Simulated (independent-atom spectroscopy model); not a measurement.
# Angle-resolved photoemission from 0.79 nm TiSi₂ on Al₂O₃

Simulated: angle-resolved photoelectron peak ratio of a uniform film on a substrate, with effective attenuation lengths from TPP-2M inelastic mean free paths (nominal band gaps) corrected for elastic scattering by the single-scattering albedo, Dirac-Hartree-Slater cross sections, magic-angle geometry in the dipole approximation. Angles are from the surface normal. Film TiSi₂ (3.97 g/cm³) on Al₂O₃ (3.95 g/cm³), photon energy 1486.7 eV, peaks Ti 2p3/2 (film) and O 1s (substrate).

Attenuation lengths: 1.85 nm for the film peak in the film, 1.73 nm for the substrate peak in the film and 2.06 nm in the substrate.

The ratio is R = R∞·[1 − exp(−d/(L_f cos θ))]/exp(−d/(L_s cos θ)), with L_f and L_s the first two lengths and R∞ = 0.5170 the ratio of the bulk signals, which holds the third.

```csv
emission angle (°),film/substrate ratio
0,0.283
10,0.289
20,0.306
30,0.340
40,0.400
45,0.446
50,0.510
55,0.601
```
